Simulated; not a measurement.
**Structure search for SrYbGa**

The calculation used an electronic-structure code, DFT PBE, scalar-relativistic, plane waves, PAW. All cells share a 420 eV cutoff and Γ-centred k meshes spaced at most about 0.3 Å⁻¹ (about 0.25 or finer for metals, 2π included). No spin polarisation.

Energies over the elements count from the elements' standard structures at the same level, with no fitted energy shifts.

These are static total energies at zero pressure. The comparison covers the computed candidates alone. The k mesh leaves some 4 meV/atom of noise in the energy of each metallic cell. The 4f shell of Yb is treated without a Hubbard U.

Invented guesses were relaxed alike, and ends that match in structure were merged. ΔE counts from the first row. Coordination counts all near atoms (those within 1.25 times the shortest distance at each site; a plus sign parts nearer from farther groups). The ends were matched against large subsets of the Crystallography Open Database and the Materials Project, so a missing match doesn't prove that a structure is unreported.

```csv
#,reached from,type and space group,atoms,Å³/atom,coordination,ΔE (meV/atom),gap on mesh (eV),in databases
1,HoCuSi type (P6_3/mmc),P6_3/mmc (No. 194),6,30.9,"Sr 3+8, Yb 14, Ga 3+8",0,0.00,no match
2,SmClO type (P4/nmm),P4/nmm (No. 129),6,35.7,"Sr 10, Yb 4+1, Ga 4+8",3,0.00,no match
3,KZnSb type (P-6m2),P-6m2 (No. 187),3,32.8,"Sr 12+2, Yb 3+6, Ga 3+6",57,0.00,no match
4,MgNiH type (P4/mmm),P4/mmm (No. 123),3,38.0,"Sr 2, Yb 4, Ga 6",79,0.00,no match
```

The first two are tied within the noise. The first: Space group P6_3/mmc (No. 194), hexagonal, a = 5.515 Å, c = 7.030 Å. Sr is surrounded by 3 Ga at 3.18 Å, 2 Ga at 3.52 Å and 6 Yb at 3.64 Å; around Yb lie 2 Yb at 3.52 Å, 6 Ga at 3.64 Å and 6 Sr at 3.64 Å; around Ga lie 3 Sr at 3.18 Å, 2 Sr at 3.52 Å and 6 Yb at 3.64 Å. Its energy over the elements is −0.21 eV/atom. Whether it is stable depends on the other phases of the system, which aren't compared here. An observed structure of this formula, if there is one, may be missing.

```yaml
crystal:
  lattice:
    - [5.51473, 0.00000, 0.00000]
    - [-2.75737, 4.77590, 0.00000]
    - [0.00000, 0.00000, 7.03034]
  atoms:
    - { symbol: Sr, position: [0.33333, 0.66667, 0.25000] }
    - { symbol: Sr, position: [0.66667, 0.33333, 0.75000] }
    - { symbol: Yb, position: [0.00000, 0.00000, 0.50000] }
    - { symbol: Yb, position: [0.00000, 0.00000, 0.00000] }
    - { symbol: Ga, position: [0.66667, 0.33333, 0.25000] }
    - { symbol: Ga, position: [0.33333, 0.66667, 0.75000] }
```

The second: Space group P4/nmm (No. 129), tetragonal, a = 5.233 Å, c = 7.813 Å. Around Sr lie 4 Ga at 3.47 Å, 5 Yb at 3.71–3.79 Å and 1 Yb at 4.10 Å; around Yb lie 4 Ga at 2.98 Å, 5 Sr at 3.71–3.79 Å and 1 Sr at 4.10 Å; Ga is surrounded by 4 Yb at 2.98 Å, 4 Sr at 3.47 Å and 4 Ga at 3.70 Å. Counting all near atoms, the first has Sr 3+8, Yb 14, Ga 3+8 and the second has Sr 10, Yb 4+1, Ga 4+8. Shaken at random and relaxed again, row 3 came back. Cells without such a test can be saddle points.
